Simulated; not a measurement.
Coordination and Sb-121 quadrupole coupling in Sb2Se3

Cell: a structure deposited in the COD, ions relaxed with PBE at fixed cell.

```cif
data_structure
_symmetry_space_group_name_H-M 'P 1'
_symmetry_Int_Tables_number 1
_cell_length_a 11.7700
_cell_length_b 3.9620
_cell_length_c 11.6200
_cell_angle_alpha 90.000
_cell_angle_beta 90.000
_cell_angle_gamma 90.000
_cell_volume 541.87
loop_
_atom_site_label
_atom_site_type_symbol
_atom_site_fract_x
_atom_site_fract_y
_atom_site_fract_z
_atom_site_occupancy
Sb1 Sb 0.02557 0.25000 0.32835 1
Sb2 Sb 0.97443 0.75000 0.67165 1
Sb3 Sb 0.47443 0.75000 0.82835 1
Sb4 Sb 0.52557 0.25000 0.17165 1
Sb5 Sb 0.14878 0.75000 0.03905 1
Sb6 Sb 0.85122 0.25000 0.96095 1
Sb7 Sb 0.35122 0.25000 0.53905 1
Sb8 Sb 0.64878 0.75000 0.46095 1
Se9 Se 0.05538 0.25000 0.86894 1
Se10 Se 0.94462 0.75000 0.13106 1
Se11 Se 0.44462 0.75000 0.36894 1
Se12 Se 0.55538 0.25000 0.63106 1
Se13 Se 0.12890 0.75000 0.44750 1
Se14 Se 0.87110 0.25000 0.55250 1
Se15 Se 0.37110 0.25000 0.94750 1
Se16 Se 0.62890 0.75000 0.05250 1
Se17 Se 0.21516 0.25000 0.19575 1
Se18 Se 0.78484 0.75000 0.80425 1
Se19 Se 0.28484 0.75000 0.69575 1
Se20 Se 0.71516 0.25000 0.30425 1
```

Atom numbers follow the list; atoms alike are taken as one site, whose name carries the number of the first.

All values are calculated (DFT, r2SCAN, plane waves and PAW, scalar-relativistic, 500 eV cutoff, Γ-centred 3×7×3 k-points, Fermi–Dirac smearing 0.02 eV), not measured.

Q(Sb-121) = -543.0 mb.

(1) Rank these Sb sites by |C_Q|, smallest first.
A. Sb5: 3 Se at 2.63–2.80 Å; also 4 Se at 3.01–3.45 Å
B. Sb1: 3 Se at 2.71 Å; also 3 Se at 3.18 Å

Answers

(1) B (152 MHz, η = 0.49), A (201 MHz, η = 0.04).

At Sb1 V_zz stands upright on the plane through its three neighbours (within 10°). Like point charges on the first shell alone (each adding as 1/d³) would put Sb1 above Sb5: the covalent part of each bond and the atoms beyond the first shell count as well.

The largest force is 0.3 eV/Å, so the atoms aren't at the calculated equilibrium and relaxing them would move these values. Without spin–orbit coupling (the program notes it for Sb) the gradients can shift by some per cent, and by up to a factor of two, as the program warns. With these PAW files V_zz is typically within 2 to 3 % of all-electron values, but misses above 10 % occur on Sb.

Timing: the run behind this (20 atoms in its input) took 93 s of wall time on 2 threads of Intel Xeon Platinum 8488C (Sapphire Rapids), with a peak memory of 3.2 GiB. The command was `dft run input.yaml --threads 2 --pin off --max-ram 5120MiB --backend cpu --events-out ev --progress --plain --runs-dir out`. The host was shared, so the time is rough. The program was a development build.
